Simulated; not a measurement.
EuB2Rh3:
```xyz
6
Lattice="5.5626 0.0000 0.0000 -2.7813 4.8173 0.0000 0.0000 0.0000 2.9163" Properties=species:S:1:pos:R:3 pbc="T T T"
Eu     0.0000     0.0000     0.0000
Rh     2.7813     0.0000     1.4582
Rh     1.3906     2.4087     1.4582
Rh    -1.3906     2.4087     1.4582
B      0.0000     3.2116     0.0000
B      2.7813     1.6058     0.0000
```
Starting moments (μB, in the order of the atoms Eu Rh Rh Rh B B): 6.9 0.0 0.0 0.0 0.0 0.0.

Relaxed with PBEsol. Special points in fractions of this cell's reciprocal vectors: Γ (0.000, 0.000, 0.000); M (0.500, 0.000, 0.000); K (0.333, 0.333, 0.000); A (0.000, 0.000, 0.500); L (0.500, 0.000, 0.500); H (0.333, 0.333, 0.500).

Q: List the band energies nearest the Fermi level at these points for DFT-PBEsol with PAW potentials.

A: In eV from the Fermi level; about four levels below and three above (degenerate sets whole), none deeper than 8.9 eV; points with the same levels are listed once.

```csv
k,below,above
Γ ↑,-0.22 -0.21 -0.21 -0.17,0.11 0.36 1.73 1.73
M ↑,-0.13 -0.09 -0.06 -0.03,1.28 1.54 2.42
K ↑,-0.19 -0.13 -0.13 -0.06,0.06 1.40 1.40
A ↑,-0.15 -0.15 -0.14 -0.14 -0.07 -0.07,0.01 0.18 0.67
L ↑,-0.23 -0.14 -0.13 -0.08,0.20 0.47 0.68
H ↑,-0.32 -0.32 -0.23 -0.13 -0.13,0.23 0.23 0.62
Γ ↓,-1.30 -1.30 -0.94 -0.85 -0.85,0.10 1.61 1.85 1.85
M ↓,-1.85 -1.73 -1.68 -1.11,1.14 1.33 1.77
K ↓,-1.84 -1.68 -1.47 -1.47,1.17 1.49 1.49
A ↓,-0.15 -0.15 -0.08 -0.08,0.18 0.59 4.03
L ↓,-2.06 -1.66 -1.03 -0.05,0.00 0.30 0.52
H ↓,-1.65 -1.65 -1.61 -0.73,0.24 0.33 0.33
```

Space group P6/mmm. The workflow started from an entry of the Crystallography Open Database (COD). Its standing as an ambient phase is unchecked. The cell was relaxed with PBEsol under the symmetry of its start; whether a distortion lowers the energy is not shown. Magnetic state: ferromagnetic, the only order run, not a proven ground state. Caveat: open 4f shells can settle in a state that is not the lowest. No Hubbard U is applied. Spin–orbit coupling is left out wherever it is not named.

Potentials: the later of the program's two PAW sets.
